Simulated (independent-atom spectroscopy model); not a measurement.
**X-ray fluorescence of Sc₂Al**

Material: Sc₂Al, density 3.039 g/cm³ (from a DFT-relaxed cell). Calculated with the Sherman equation for a thick sample under monochromatic light: primary fluorescence only, ideal detector. Only a fixed set of main lines is modelled (Kα, Kβ; from Sc Lℓ, Lη, Lα, Lβ1-4,6,15, Lγ1-3; from Gd Mα and Mβ, which are rough), and Siegbahn partners within 80 eV are merged at their weighted mean. Lines under 1 keV or 0.3 % are left out.

Conditions: 15 keV photons, incidence 90°, take-off 30° from the surface.

```
energy (keV)  assignment  relative intensity  depth (μm)
       4.089    Sc Kα1,2               100.0         8.8
       4.460    Sc Kβ1,3                16.0          11
```

The depth is the 1/e sampling depth of each line in this geometry.

No peak is listed for Al: its lines are not excited, lie outside the range or fall under the cut.
